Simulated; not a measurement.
Nb (bcc, W type)

```yaml
crystal:
  lattice:
    - [-1.62412, 1.62412, 1.62412]
    - [1.62412, -1.62412, 1.62412]
    - [1.62412, 1.62412, -1.62412]
  atoms:
    - { symbol: Nb, position: [0.00000, 0.00000, 0.00000] }
```

The slice is a {211} plane (indices of the conventional cell) through the point (0.000, 0.000, 0.000) (fractional), spanned by u = [111] and v = [1 0 -1] in vectors of this cell: u (2.81 Å) and v (4.59 Å, at 90° to u). It covers one period; positions are fractions (u, v).

The numbers are results of LDA (plane waves to 420 eV, PAW, scalar-relativistic), not measurements. k mesh 19×19×19. These are valence fields of a PAW run, semicore shells included where kept as valence: close to a nucleus they are smooth pseudo fields. Nb is run without spin polarisation. Nb was relaxed with its symmetry unable to fall. The relaxation of Nb began in P-1 and ended in this group.

**Question.** What is the valence density on the shortest Nb–Nb line in this plane (2.81 Å), at its midpoint?

**Answer.** 0.31 e/Å³.

**Question.** What is the ELF at the midpoint of the shortest Nb–Nb line in this plane (2.81 Å)?

**Answer.** 0.2.

**Question.** Predict the map of the electrostatic potential energy of an electron, from the cell's mean on the slice.

**Answer.** 
```
|xxxxxx003300xxxxx|
|xxxxxx024420xxxxx|
|xxxxxx036630xxxxx|
|xxxxx02577520xxxx|
|xxxx0157887510xxx|
|xx00257899875200x|
|01245789999875421|
|55677899999987765|
|88888888888888888|
|99988887777888899|
|99987766666677899|
|99887655555567889|
|99876554444556789|
|98876544444456788|
|99876554444556789|
|99887655555567889|
|99987766666677899|
|99988887777888899|
|88888888888888888|
|55677899999987765|
|01245789999875421|
|xx00257899875200x|
|xxxx0157887510xxx|
|xxxxx02577520xxxx|
|xxxxxx036630xxxxx|
|xxxxxx024420xxxxx|
|xxxxxx003300xxxxx|
|xxxxxxx0330xxxxxx|
```
Scale: ten equal steps from 5.00 (start of '0') to 13.26 (end of '9'), in the order '0123456789'. Values: electrostatic potential energy of an electron, from the cell's mean, in eV. The map has 17 points along u (one character each, u = 0 at the left) and 28 along v (v = 0 in the bottom row). Points within 1 Å of a nucleus are blanked (x), as the pseudised field means little there. Values under 5 eV are set to 5. The zero, the cell's mean, hangs on the PAW cores.
